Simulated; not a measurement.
# Notes on MgCo6C4

```
Co Mg C
1.0
     2.98068    5.16269    0.00000
    -2.98068    5.16269    0.00000
     0.00000    0.00000    3.04878
Co Mg C
6 1 4
Direct
  0.53550 0.92900 0.00000
  0.92900 0.53550 0.00000
  0.53550 0.53550 0.00000
  0.19960 0.60080 0.50000
  0.60080 0.19960 0.50000
  0.19960 0.19960 0.50000
  0.00000 0.00000 0.00000
  0.81510 0.36980 0.50000
  0.36980 0.81510 0.50000
  0.81510 0.81510 0.50000
  0.33330 0.33340 0.00000
```

The numbers come from plane-wave PAW DFT: r2SCAN, no spin polarisation, 500 eV, 5×5×8 Γ-centred k points, cold occupations (width 0.0399 eV). Nothing was relaxed.

Task: What happens at the Fermi level?

Result: It is a metal, with about 7.1 states/eV a cell as the mean within 0.25 eV of the Fermi level, mostly Co d (84 %).

Task: What do density and ELF say about some of the short contacts?

Result: Co–C at 1.99 Å: least valence density 0.74 e/Å³ and ELF 0.31 there. Co–Co at 2.35 Å: least valence density 0.43 e/Å³ and ELF 0.26 there. Mg–C at 2.44 Å: least valence density 0.17 e/Å³ and ELF 0.05 there. Both are smooth PAW fields, read partly inside the augmentation spheres.

Task: Where is the largest force?

Result: The largest is on Co5 (and as large on other atoms): 0.79 eV/Å, components (0.68, 0.39, 0.00). It makes 56° with the line to a nearest neighbour, C8 at 1.99 Å.

Task: What does the stress say?

Result: The pressure is -2.1 GPa (compression positive), so with the atoms held at these fractions the cell would first shrink. The principal stresses -7.8, 0.8, 0.8 GPa differ, so its shape would change too.

Origin: a known structure type with other elements, at an estimated volume, so it need not be a known compound. Caveats: no spin polarisation, so a magnetic state may lie lower.

Run time: the run behind this (11 atoms in its input) took 3.2 min (wall time) on one thread (processor not recorded). The program was a development build.
